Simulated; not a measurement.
Unnamed-code input:

Unnamed-code input:
```yaml
crystal:
  lattice:
    - [3.271309518, 0.0, 0.0]
    - [-1.635654759, 2.8330371463, 0.0]
    - [0.0, 0.0, 12.9981739804]
  atoms:
    - { symbol: Ta, position: [0.6666666667, 0.3333333333, 0.25] }
    - { symbol: Ta, position: [0.3333333333, 0.6666666667, 0.75] }
    - { symbol: S, position: [0.0, 0.0, 0.3693251355] }
    - { symbol: S, position: [0.0, 0.0, 0.6306748645] }
    - { symbol: S, position: [0.0, 0.0, 0.8693251355] }
    - { symbol: S, position: [0.0, 0.0, 0.1306748645] }
kpoints:
  mp_grid: { grid: [14, 14, 4] }
basis: { xc_grid: 2 }
hamiltonian:
  xc: lda
  pseudopotentials: { kind: paw }
scf:
  occupations: { method: gaussian, width: 0.05 }
relax:
  f_tol: 0.002
  max_steps: 60
  cell: { stress_tol: 0.008 }
output: { eigenvalues: true }
```

Output (shortened):

```
Relaxation: its limit of steps is 60 (relax.max_steps)
Pseudopotentials: kind: paw
Pseudopotential: Ta, paw, valence charge 13
Pseudopotential: S, paw, valence charge 6
Functional definition: SPW92
Crystal: 6 atoms, lattice volume = 120.464 Å³
Basis set: ecut = 420 eV, 2419 PW (Γ), exchange–correlation on 48×48×180 points (8 copies of the dense FFT grid, shifted against one another)
Bands: 31, of which v1, the nominal top of the filled ones, is band 25 counted from 1 (24 counted from 0)
Symmetry: 24 space group operations
Space group: P63/mmc (ITA 194), of the structure as read, at distance tolerance 4.9e-5 Å
k-points: 72 of 784
PAW frozen core: Ta, regenerated for the run's functional, and the local potential with it
PAW frozen core: S, regenerated for the run's functional, and the local potential with it
Initial wavefunctions: pseudopotential atomic-orbital guess
Eigensolver: davidson
Functional: x = slater, c = lda
all-band conjugate gradients solve this SCF's bands
SCF 1 converged in 7 iterations: F = -22849.955495 eV  dr2 = 3.35e-8
relax step   1: F+E_penalty+E_count = -22849.95549530 eV  Δ(F+E_penalty+E_count) = +0.000e0 eV  max|allowed force component| = 4.034e-3 eV/Å  Δτ_max = 0.0000 Å  P = -0.055 GPa  Ω = 120.464 Å³  (7 SCF iters, dr2 threshold 1.00e-7 eV, accepted)
density extrapolation: transplant  |δρ|_rms = 2.940e-2 e/Å³  SAD shift = 4.171e-3 e/Å³
Crystal: 6 atoms, lattice volume = 119.901 Å³
Basis set: ecut = 420 eV, 2395 PW (Γ), exchange–correlation on 48×48×180 points (8 copies of the dense FFT grid, shifted against one another)
Initial density: handed on by an earlier stage of this run
Initial wavefunctions: those handed on with the density
SCF 2 converged in 6 iterations: F = -22849.955666 eV  dr2 = 4.32e-9
relax step   2: F+E_penalty+E_count = -22849.95566578 eV  Δ(F+E_penalty+E_count) = -1.705e-4 eV  max|allowed force component| = 1.489e-2 eV/Å  Δτ_max = 0.0067 Å  P = +0.016 GPa  Ω = 119.901 Å³  energy of the carried Pulay correction = +8.558e-5 eV  (6 SCF …
density extrapolation: transplant  |δρ|_rms = 2.943e-2 e/Å³  SAD shift = 9.260e-4 e/Å³
Crystal: 6 atoms, lattice volume = 120.039 Å³
SCF 3 converged in 5 iterations: F = -22849.955708 eV  dr2 = 1.19e-8
relax step   3: F+E_penalty+E_count = -22849.95570799 eV  Δ(F+E_penalty+E_count) = -4.221e-5 eV  max|allowed force component| = 4.021e-4 eV/Å  Δτ_max = 0.0015 Å  P = -0.014 GPa  Ω = 120.039 Å³  energy of the carried Pulay correction = +6.456e-5 eV  (5 SCF …
density extrapolation: transplant  |δρ|_rms = 2.943e-2 e/Å³  SAD shift = 2.067e-4 e/Å³
Crystal: 6 atoms, lattice volume = 120.038 Å³
SCF 4 converged in 5 iterations: F = -22849.955710 eV  dr2 = 1.23e-10
relax step   4: F+E_penalty+E_count = -22849.95570952 eV  Δ(F+E_penalty+E_count) = -1.527e-6 eV  max|allowed force component| = 1.865e-3 eV/Å  Δτ_max = 0.0003 Å  P = +0.013 GPa  Ω = 120.038 Å³  energy of the carried Pulay correction = +6.475e-5 eV  (5 SCF …
density extrapolation: transplant  |δρ|_rms = 2.943e-2 e/Å³  SAD shift = 6.022e-5 e/Å³
Crystal: 6 atoms, lattice volume = 120.041 Å³
SCF 5 converged in 4 iterations: F = -22849.955710 eV  dr2 = 4.57e-10
relax step   5: F+E_penalty+E_count = -22849.95570960 eV  Δ(F+E_penalty+E_count) = -8.346e-8 eV  max|allowed force component| = 1.205e-4 eV/Å  Δτ_max = 0.0001 Å  P = +0.001 GPa  Ω = 120.041 Å³  energy of the carried Pulay correction = +6.433e-5 eV  (4 SCF …
Crystal: 6 atoms, lattice volume = 120.041 Å³
Initial wavefunctions: pseudopotential atomic-orbital guess (no wavefunctions were taken with the density)
SCF 6 converged in 6 iterations: F = -22849.955649 eV  dr2 = 1.15e-13
relax step   6: F+E_penalty+E_count = -22849.95564876 eV  Δ(F+E_penalty+E_count) = +6.084e-5 eV  max|allowed force component| = 1.249e-4 eV/Å  Δτ_max = 0.0000 Å  P = +0.000 GPa  Ω = 120.041 Å³  stress off target by 6.84e-4 GPa  SCF on the basis re-selected at …
SCF converged after 6 iterations
Stability not checked: this state was not tested for a lower state beside it, because too few of the mixer's solves of this state at the end of the SCF gave a …
Free energy (F): -22849.955649 eV
Harris-Foulkes:  -22849.955649 eV  (|F-HF|=7.28e-12)
Internal energy: -22849.949677 eV  (E = F + TS)
E sigma→0 (E₀):  -22849.952663 eV
Entropy (-TS):   -0.005971 eV (-0.995 meV/atom)
Fermi energy:    8.779156 eV
--- Per-component energies (eV) ---
  E_band       = -419.832083
  E_kinetic    = 1167.521737
  E_local      = -3378.715519  (includes V_loc(G=0)·N_el)
  E_nonlocal   = 158.752044
  E_hartree    = 1327.294341
  E_xc         = -821.547669
  E_vxc        = -762.706316  (∫ρ·V_xc dr)
  E_paw        = -18573.704036  (= ΣΔE_a)
  E_vpaw       = -259.273021  (= ΣTr[D̂ρ^β])
  E_aug_tail   = 0.000294  (compensation charges beyond the density's cutoff)
  E_ewald      = -2730.681465
  E_core_change = 1.130596  (= ΣΔE_core)
  E_smearing   = -0.005971  (= −TS)
  E_closure    =  0.000000  (closes the sum)
  Σ components = -22849.955649   (vs F -22849.955649, Δ=0.00e0)
--- Forces (eV/Å), atoms counted from 1 ---
  atom   1  Ta     0.00000000     0.00000000     0.00000000
  atom   2  Ta     0.00000000     0.00000000     0.00000000
  atom   3  S      0.00000000     0.00000000     0.00012487
  atom   4  S      0.00000000     0.00000000    -0.00012487
  atom   5  S      0.00000000     0.00000000     0.00012487
  atom   6  S      0.00000000     0.00000000    -0.00012487
  max |Σ_I F_I| component: 4.63e-18 eV/Å
--- Stress (GPa, compression-positive) ---
       -0.000177       0.000000       0.000000
        0.000000      -0.000177       0.000000
        0.000000       0.000000       0.000684
  P = ⅓ Tr σ = 0.0001 GPa (0.001 kbar)
  The stress holds the Pulay correction. Without it, at fixed plane waves, as pw.x and ABINIT print it: P = -0.0243 GPa
  The stress includes an estimate of the error left by incomplete SCF convergence (largest component 0.0000 GPa).
--- Band table (eV; the first three rows and the last of 72) ---
  k-point 0: bands = ["-58.9430", "-58.9430", "-25.5176", "-25.5175", "-25.3522", "-25.3522", "-25.3522", "-25.3522", "-5.4688", "-5.3349", "-3.8674", "-3.6008", "2.6062", "3.4041", "6.2883", "6.3387", "6.3387", "6.3613", "6.3613", "7.5347", "7.5347", …
  k-point 1: bands = ["-58.9430", "-58.9430", "-25.5176", "-25.5175", "-25.3522", "-25.3522", "-25.3522", "-25.3522", "-5.4512", "-5.3569", "-3.8268", "-3.6387", "2.7028", "3.2579", "6.3419", "6.3419", "6.3579", "6.3579", "6.5266", "7.5414", "7.5414", …
  k-point 2: bands = ["-58.9430", "-58.9430", "-25.5176", "-25.5176", "-25.3522", "-25.3522", "-25.3522", "-25.3522", "-5.4062", "-5.4062", "-3.7314", "-3.7314", "2.9575", "2.9575", "6.3498", "6.3498", "6.3498", "6.3498", "7.0987", "7.0987", "7.5575", …
  k-point 71: bands = ["-58.9225", "-58.9225", "-25.6472", "-25.6472", "-25.5750", "-25.5750", "-25.4346", "-25.4346", "-3.2572", "-3.2572", "-3.0455", "-3.0455", "3.6265", "3.6265", "3.8657", "3.8657", "4.8634", "4.8634", "5.2486", "5.2486", "5.9942", …
  band table: 31 of 31 bands, residual norms ≤ 1.0e-3 eV
--- Relaxed structure (5 steps of the walk, 5 accepted, 1 SCFs on fresh bases) ---
  F+E_penalty+E_count = -22849.95564876 eV   max|allowed force component| = 1.249e-4 eV/Å   (the final SCF, on the basis selected at the relaxed cell)
to start a new deck from the relaxed geometry:
  cell:  # Å, volume = 120.0408 Å³
    - [3.2707572312888438, 0.0, 0.0]
    - [-1.6353786156444219, 2.8325588519077933, 0.0]
    - [0.0, 0.0, 12.956920950914299]
  atoms:
    - { symbol: Ta, position: [0.6666666666666667, 0.3333333333333333, 0.24999999999999997] }
    - { symbol: Ta, position: [0.3333333333333333, 0.6666666666666667, 0.75] }
    - { symbol: S, position: [0.0, 0.0, 0.36971318059052444] }
    - { symbol: S, position: [0.0, 0.0, 0.6302868194094755] }
    - { symbol: S, position: [0.0, 0.0, 0.8697131805905244] }
    - { symbol: S, position: [0.0, 0.0, 0.13028681940947553] }
```

Cost: roughly 80 core-seconds on shared cores.

Space group P6_3/mmc. The first step of the workflow began from a Materials Project structure, measured or hypothetical; its layers are trigonal prismatic, and sulfur atoms of neighbouring layers sit directly above one another. That stacking is not the one of the known 2H-TaS2, which has the same space group. The LDA relaxation kept the symmetry of its start; whether a distortion lowers the energy is not shown. No spin polarisation was allowed. A crystal of weakly bound layers computed without a dispersion correction: the cell and the soft elastic constants depend strongly on that. Scalar-relativistic: spin–orbit coupling is off unless named, which matters more the heavier the elements.

Potentials: the later of the program's two PAW sets.

The unnamed code is a plane-wave DFT program.
